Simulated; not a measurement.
Co$_{2}$N:
```xyz
6
Lattice="4.2866 0.0000 0.0000 0.0000 4.5390 0.0000 0.0000 0.0000 2.8257" Properties=species:S:1:pos:R:3 pbc="T T T"
Co     3.1208     3.0735     0.0000
Co     0.9775     3.7350     1.4129
Co     1.1658     1.4655     0.0000
Co     3.3091     0.8040     1.4129
N      0.0000     0.0000     0.0000
N      2.1433     2.2695     1.4129
```

Relaxed with PBE. Special points in fractions of this cell's reciprocal vectors: Γ (0.000, 0.000, 0.000); X (0.500, 0.000, 0.000); S (0.500, 0.500, 0.000); Y (0.000, 0.500, 0.000); Z (0.000, 0.000, 0.500); U (0.500, 0.000, 0.500); R (0.500, 0.500, 0.500); T (0.000, 0.500, 0.500).

Question: List the band energies nearest the Fermi level at these points for plane-wave PAW PBE.

Answer: In eV from the Fermi level; about four levels below and three above (degenerate sets whole), none deeper than 8.9 eV; points with the same levels are listed once.

```json
[
 {"k": "Γ", "below": "-1.27 -0.43 -0.38 -0.18", "above": "0.20 0.31 0.55"},
 {"k": "X", "below": "-0.67 -0.67 -0.40 -0.40", "above": "0.81 0.81 1.92 1.92"},
 {"k": "S", "below": "-0.81 -0.81 -0.69 -0.69", "above": "1.63 1.63 2.12 2.12"},
 {"k": "Y", "below": "-0.55 -0.55 -0.29 -0.29", "above": "0.96 0.96 1.95 1.95"},
 {"k": "Z", "below": "-0.85 -0.85 -0.44 -0.44", "above": "0.23 0.23 0.57 0.57"},
 {"k": "U", "below": "-0.74 -0.74 -0.65 -0.65", "above": "0.03 0.03 0.95 0.95"},
 {"k": "R", "below": "-0.57 -0.57 -0.09 -0.09", "above": "0.94 0.94 1.27 1.27"},
 {"k": "T", "below": "-0.45 -0.45 -0.33 -0.33", "above": "0.00 0.00 0.45 0.45"}
]
```

Space group Pnnm. The workflow started from an entry of the Crystallography Open Database (COD). Whether it is the stable phase at ambient conditions was not checked. The cell was relaxed with PBE under the symmetry of its start; whether a distortion lowers the energy is not shown. The workflow began spin-polarised and lost its moments.

Potentials: the later of the program's two PAW sets.
